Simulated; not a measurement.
## LaMgGa: reading a single point

```yaml
crystal:
  lattice:
    - [7.60840, 0.00000, 0.00000]
    - [-3.80420, 6.58907, 0.00000]
    - [0.00000, 0.00000, 4.59987]
  atoms:
    - { symbol: Ga, position: [0.33330, 0.66670, 0.50000] }
    - { symbol: Ga, position: [0.66670, 0.33330, 0.50000] }
    - { symbol: Ga, position: [0.00000, 0.00000, 0.00000] }
    - { symbol: Mg, position: [0.24150, 0.00000, 0.50000] }
    - { symbol: Mg, position: [0.75850, 0.75850, 0.50000] }
    - { symbol: Mg, position: [0.00000, 0.24150, 0.50000] }
    - { symbol: La, position: [0.57829, 0.00000, 0.00000] }
    - { symbol: La, position: [0.42171, 0.42171, 0.00000] }
    - { symbol: La, position: [0.00000, 0.57829, 0.00000] }
```

Method: PBE, no spin polarisation; PAW, plane waves to 420 eV, 5×5×7 Γ-centred mesh, fermi-dirac occupations (width 0.0175 eV), atoms fixed.

Q: How is the charge shared?

A: Bader charges in e: La +1.10, Mg +1.13, Ga -2.57 to -2.06. In the mean Mg gives up most and Ga takes most.

Q: What is the formation energy?

A: -0.49 eV an atom against the elements' usual phases (free molecules for gases, crystals otherwise, with no correction for O₂ or N₂), so it is bound against them; other compounds may still compete. Relaxing would lower it.

Q: Is there a gap?

A: It is a metal, with about 3.4 states/eV a cell as the mean within 0.25 eV of the Fermi level, mostly La d (49 %) and Ga p (32 %).

Q: What does the stress say?

A: The pressure is 0.3 GPa (compression positive), so with the atoms held at these fractions the cell is close to zero pressure.

Origin: a database entry at a rescaled volume. Caveats: f levels without a U or exact exchange are poorly placed.

Cost: the run behind this (9 atoms in its input) needed 2.7 min (wall time) on one thread (processor not recorded). The program was a development build.
